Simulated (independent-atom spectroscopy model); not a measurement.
## Microprobe k-ratios of PrNiC₂

Material: PrNiC₂, density 6.882 g/cm³ (from a DFT-relaxed cell). Simulated microprobe data: single-scattering Monte Carlo (8000 tracks, Dirac elastic cross sections, Joy-Luo stopping), k-ratios against notional pure-element standards, absorption on the way out, no fluorescence or Coster-Kronig feeding. H to Be give no line. Absorption of lines under 1 keV comes from tables that are poor there, so their k-ratios are uncertain by tens of per cent; lines near an edge of the matrix are ill-defined too.

Input settings:

```yaml
task: "epma"
elements: ["Pr", "Ni", "C"]
counts: [1, 1, 2]
density: 6.882   # g/cm^3
beam_energy: 25.0   # keV
take_off_angle: 52.5   # deg
```

Beam 25 keV at normal incidence, take-off angle 52.5°.

```tsv
line	mass share (%)	k-ratio	k / mass fraction	escaping fraction	mean depth (nm)
Pr Lα	63.0	0.587	0.93	0.90	520
Ni Kα	26.2	0.253	0.96	0.88	480
C Kα	10.7	0.0543	0.51	0.09	640
```

Run: 0.92 s of CPU time on 1 thread of Intel(R) Xeon(R) Processor @ 2.60GHz (shared host), peak memory 0.87 GiB. The time includes the standards where they had not yet been cached.
